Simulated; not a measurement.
With PBEsol (plane waves, PAW), AlRu$_{2}$C in the hexagonal phase (P6_3/mmc; Al on 2d, Ru on 4f, C on 2a) relaxes to a = 2.863 Å, c = 13.331 Å. Al has 12 nearest neighbours from 2.64 Å (anticuboctahedral); C has 6 nearest neighbours from 2.09 Å (octahedral). Its formation energy from the elements is 0.037 eV/atom, with no fitted shifts.

Electronic character: metallic (no gap).

The relaxed-ion elastic constants in GPa are C11 = 307, C12 = 150, C13 = 197, C33 = 452, C44 = 70.1. The elastic constants imply a Debye temperature near 445 K. The highest mode at Γ lies at 622 cm^-1.

The start of the workflow was typed in or built on a structure type; neither database checked (COD, Materials Project) lists it. Whether it is the stable phase at ambient conditions was not checked. The cell was relaxed with PBEsol under the symmetry of its start; of distortions, only those at the zone centre were tested. No spin polarisation was allowed. As this level gives no gap, shear constants depend on the k-mesh and smearing (Fermi–Dirac, 0.1 eV here). As this level gives no gap, phonon frequencies hold no LO–TO term and depend on the k-mesh and smearing (Fermi–Dirac, 0.1 eV here). On the denser mesh and wider smearing of the elastic run this cell carries a stress of 0.4 GPa. The references are the lowest solids computed at this level, not always the standard phases. Scalar-relativistic: spin–orbit coupling is off unless named, which matters more the heavier the elements.

Potentials: the earlier of the program's two PAW sets. The files were generated under PBE; for other functionals the program regenerates the frozen cores, and for LDA and PBEsol the local potential too.
